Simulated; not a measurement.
Molecular dynamics on a 2×2×1 supercell (16 atoms) of TlBi (wurtzite), relaxed with r2SCAN. Forces come from PBE: Langevin thermostat and barostat (NPT), 200 K, steps of 2 fs. Spin polarisation is off, nuclei are classical, and the run is far too short for thermal averages. The structure comes from a prototype and may be hypothetical.

```yaml
crystal:
  lattice:
    - [9.7887644331, 0.0, 0.0]
    - [-4.8943822165, 8.4773186707, 0.0]
    - [0.0, 0.0, 7.9527333122]
  atoms:
    - { symbol: Tl, position: [0.1666666667, 0.3333333333, -0.0015499622] }
    - { symbol: Tl, position: [0.3333333333, 0.1666666667, 0.4984500378] }
    - { symbol: Bi, position: [0.1666666667, 0.3333333333, 0.3765499622] }
    - { symbol: Bi, position: [0.3333333333, 0.1666666667, 0.8765499622] }
    - { symbol: Tl, position: [0.1666666667, 0.8333333333, -0.0015499622] }
    - { symbol: Tl, position: [0.3333333333, 0.6666666667, 0.4984500378] }
    - { symbol: Bi, position: [0.1666666667, 0.8333333333, 0.3765499622] }
    - { symbol: Bi, position: [0.3333333333, 0.6666666667, 0.8765499622] }
    - { symbol: Tl, position: [0.6666666667, 0.3333333333, -0.0015499622] }
    - { symbol: Tl, position: [0.8333333333, 0.1666666667, 0.4984500378] }
    - { symbol: Bi, position: [0.6666666667, 0.3333333333, 0.3765499622] }
    - { symbol: Bi, position: [0.8333333333, 0.1666666667, 0.8765499622] }
    - { symbol: Tl, position: [0.6666666667, 0.8333333333, -0.0015499622] }
    - { symbol: Tl, position: [0.8333333333, 0.6666666667, 0.4984500378] }
    - { symbol: Bi, position: [0.6666666667, 0.8333333333, 0.3765499622] }
    - { symbol: Bi, position: [0.8333333333, 0.6666666667, 0.8765499622] }
kpoints:
  mp_grid: { grid: [3, 3, 2] }
hamiltonian:
  xc: pbe
scf:
  occupations: { method: fermi_dirac, width: 0.02 }
md:
  ensemble: npt_langevin
  temperature: 200
  timestep: 2.0
  n_steps: 40
  initial_velocities: maxwell_boltzmann
  seed: 2603
```

Command: `dft run input.yaml --threads 4 --pin off --max-ram 3686MiB --backend cpu --events-out ev --progress --plain --runs-dir out`. It ended after 7.6 min on 4 threads of Arm Neoverse V2, on a shared host, load about 0.6 per core; peak host memory 2.7 GiB.

```csv
step,t (fs),T (K),free energy F from step 0 (meV/atom),kinetic energy (meV/atom),pressure (GPa),volume (Å³/atom),largest force (eV/Å)
0,0,188,0.0,24.2,1.25,41.25,0.02
1,2,195,0.0,25.2,1.24,41.26,0.04
2,4,175,-0.2,22.7,1.22,41.28,0.06
3,6,170,-0.3,22.0,1.19,41.32,0.08
4,8,183,-0.7,23.7,1.14,41.39,0.12
5,10,201,-1.1,26.0,1.08,41.49,0.15
6,12,188,-1.6,24.3,0.98,41.62,0.18
7,14,178,-2.2,23.1,0.87,41.78,0.20
8,16,184,-2.7,23.7,0.75,41.96,0.23
9,18,171,-3.1,22.1,0.62,42.15,0.25
10,20,154,-3.4,20.0,0.48,42.36,0.28
11,22,164,-3.5,21.2,0.34,42.58,0.30
12,24,149,-3.3,19.2,0.20,42.80,0.32
13,26,163,-3.0,21.1,0.08,43.03,0.34
14,28,160,-2.5,20.7,-0.05,43.25,0.36
15,30,147,-1.8,19.0,-0.16,43.46,0.38
16,32,134,-1.0,17.3,-0.28,43.67,0.40
17,34,124,0.0,16.0,-0.39,43.89,0.42
18,36,119,1.0,15.3,-0.49,44.09,0.44
```

The temperature goes from 188 K to 119 K in 36 fs. The thermostat hasn't had time to restore it. The job's limit cut the run after 18 of 40 steps.

Positions (Å) and forces (eV/Å) at step 18:
```
cell (Å): 10.008 0.000 0.000; -5.004 8.668 0.000; 0.000 0.000 8.131
Tl  -0.034   2.896   0.014     0.073   0.059  -0.207
Tl   2.542   1.439   4.059    -0.129   0.136   0.136
Bi   0.010   2.912   2.998     0.075  -0.098   0.396
Bi   2.470   1.435   7.180    -0.027  -0.011  -0.220
Tl  -2.473   7.220   0.020    -0.134  -0.117  -0.135
Tl   0.002   5.776   4.060    -0.135  -0.028   0.019
Bi  -2.508   7.253   3.063     0.058  -0.109   0.062
Bi   0.028   5.784   7.129    -0.119  -0.073  -0.029
Tl   4.967   2.891  -0.046     0.147  -0.149   0.112
Tl   7.550   1.399   4.022    -0.111   0.264   0.132
Bi   4.987   2.915   3.066     0.211  -0.013  -0.040
Bi   7.545   1.399   7.167    -0.232   0.257  -0.271
Tl   2.471   7.249   0.009     0.215  -0.223   0.056
Tl   4.991   5.830   4.044     0.062  -0.150   0.051
Bi   2.481   7.214   3.086     0.002  -0.045  -0.133
Bi   4.991   5.736   7.112     0.043   0.300   0.072
```
